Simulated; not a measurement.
A starting guess for C, as a rhombohedral stacking polytype of diamond:

```yaml
crystal:
  lattice:
    - [1.26100, 0.72804, 14.41443]
    - [-1.26100, 0.72804, 14.41443]
    - [0.00000, -1.45608, 14.41443]
  atoms:
    - { symbol: C, position: [0.91071, 0.91071, 0.91071] }
    - { symbol: C, position: [0.94643, 0.94643, 0.94643] }
    - { symbol: C, position: [0.29167, 0.29167, 0.29167] }
    - { symbol: C, position: [0.32738, 0.32738, 0.32738] }
    - { symbol: C, position: [0.67262, 0.67262, 0.67262] }
    - { symbol: C, position: [0.70833, 0.70833, 0.70833] }
    - { symbol: C, position: [0.05357, 0.05357, 0.05357] }
    - { symbol: C, position: [0.08929, 0.08929, 0.08929] }
    - { symbol: C, position: [0.76786, 0.76786, 0.76786] }
    - { symbol: C, position: [0.80357, 0.80357, 0.80357] }
    - { symbol: C, position: [0.48214, 0.48214, 0.48214] }
    - { symbol: C, position: [0.51786, 0.51786, 0.51786] }
    - { symbol: C, position: [0.19643, 0.19643, 0.19643] }
    - { symbol: C, position: [0.23214, 0.23214, 0.23214] }
```

**Question.** What pressure and largest force component does r²SCAN (plane waves, PAW) find here?

**Answer.** -2.1 GPa and 0.34 eV/Å.

**Question.** Cell and atoms are relaxed under the start's symmetry. What changes?

**Answer.** The volume shrinks by 0.5 % and the energy changes by -2 meV/atom; space group R-3m. Structure at the end of this relaxation:
```yaml
crystal:
  lattice:
    - [1.25656, 0.72548, 14.44759]
    - [-1.25656, 0.72548, 14.44759]
    - [0.00000, -1.45095, 14.44759]
  atoms:
    - { symbol: C, position: [0.91046, 0.91046, 0.91046] }
    - { symbol: C, position: [0.94659, 0.94659, 0.94659] }
    - { symbol: C, position: [0.29186, 0.29186, 0.29186] }
    - { symbol: C, position: [0.32740, 0.32740, 0.32740] }
    - { symbol: C, position: [0.67260, 0.67260, 0.67260] }
    - { symbol: C, position: [0.70814, 0.70814, 0.70814] }
    - { symbol: C, position: [0.05341, 0.05341, 0.05341] }
    - { symbol: C, position: [0.08954, 0.08954, 0.08954] }
    - { symbol: C, position: [0.76815, 0.76815, 0.76815] }
    - { symbol: C, position: [0.80368, 0.80368, 0.80368] }
    - { symbol: C, position: [0.48222, 0.48222, 0.48222] }
    - { symbol: C, position: [0.51778, 0.51778, 0.51778] }
    - { symbol: C, position: [0.19632, 0.19632, 0.19632] }
    - { symbol: C, position: [0.23185, 0.23185, 0.23185] }
```

The start of the workflow was typed in or built on a structure type; the Crystallography Open Database files this formula in space group No. 166, but the cells were not matched. It is not the phase usual at ambient conditions (space group No. 194, 227). Symmetry was held in the r²SCAN relaxation; whether a distortion lowers the energy is not shown.

Potentials: the later of the program's two PAW sets.
